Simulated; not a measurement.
GdAg2: Ag vacancy

Level of theory: PBE, collinear spin, scalar-relativistic; plane waves to 420 eV (PAW set soft_2), k-mesh 3×3×3.

The relaxed host crystal (no gap at this level of theory):

```
CELL_PARAMETERS angstrom
-1.88796 1.88796 4.70364
1.88796 -1.88796 4.70364
1.88796 1.88796 -4.70364
ATOMIC_POSITIONS crystal
Gd 0.00000 0.00000 0.00000
Ag 0.32832 0.32832 0.00000
Ag 0.67168 0.67168 0.00000
```

Supercell of 24 atoms, rows of the matrix [[2,0,2],[1,-2,-1],[2,1,1]] times the cell vectors; Ag vacancy at (0.328, 0.328, 0.000) in fractions of the cell above. Atoms are relaxed at the host's cell, from a start shaken by 0.05 Å near the defect.

Distances from the empty Ag site (Å), by shell of the perfect crystal:

| shell | perfect crystal | relaxed, charge 0 |
| --- | --- | --- |
| 4 Ag | 3.05 | 3.11 (3.10 to 3.12) |
| 5 Gd | 3.11 (3.09 to 3.12) | 3.05 (2.91 to 3.09) |

| charge | moment of the cell (μB) | gap of the cell on the mesh (eV) |
| --- | --- | --- |
| 0 | 56.90 | 0.00 |

At charge 0 the unpaired electrons sit on atoms with moments (μB): 8 Gd of 6.97.

Formation energy of the neutral defect: 1.12 eV, taking atoms from and to the elements' standard states (no corrections for gases), so it belongs to those chemical potentials alone.

Relaxed cell at charge 0:

```
GdAg2 V_Ag charge 0
1.0
     0.0000    7.5518    0.0000
    -7.5518    3.7759    0.0000
     0.0000    3.7759    9.4073
Gd Ag
8 15
Direct
  0.5010 0.9961 0.9976
  0.7470 0.5041 0.9982
  0.0044 0.9963 0.9983
  0.6160 0.7503 0.5183
  0.2511 0.5042 0.9974
  0.8767 0.2517 0.4961
  0.1242 0.7503 0.5016
  0.3772 0.2488 0.4961
  0.7091 0.2544 0.8281
  0.9614 0.7502 0.8261
  0.5871 0.5038 0.3286
  0.2124 0.2460 0.8283
  0.8340 0.9971 0.3285
  0.0810 0.5045 0.3276
  0.3411 0.9960 0.3280
  0.2891 0.7499 0.1714
  0.5415 0.2488 0.1673
  0.7864 0.7502 0.1770
  0.4130 0.4922 0.6704
  0.0408 0.2518 0.1676
  0.6659 0.0079 0.6706
  0.9235 0.4934 0.6711
  0.1558 0.0070 0.6712
```

Caveats: Gd without a U keeps its half-filled shell, but its 4f levels lie too near the Fermi level; open f or d shells may hold a state above the lowest; small supercell, so energies and levels can be off by tenths of an eV; one random start near the defect, so other minima are possible.

Wall time of the runs, where recorded: PBE cell relaxation (3 atoms), 23 s; PBE single point (24 atoms), 24 s; PBE relaxation (23 atoms), 4.9 min. They ran on 8 threads of Intel Xeon Platinum 8559C (Emerald Rapids). Launch command: `dft run input.yaml --threads 8 --pin off --max-ram 14336MiB --backend cpu --events-out ev --progress --plain --runs-dir out`. Each time covers all that its run computed. The machines were shared, so the times are rough. The program was a development build.
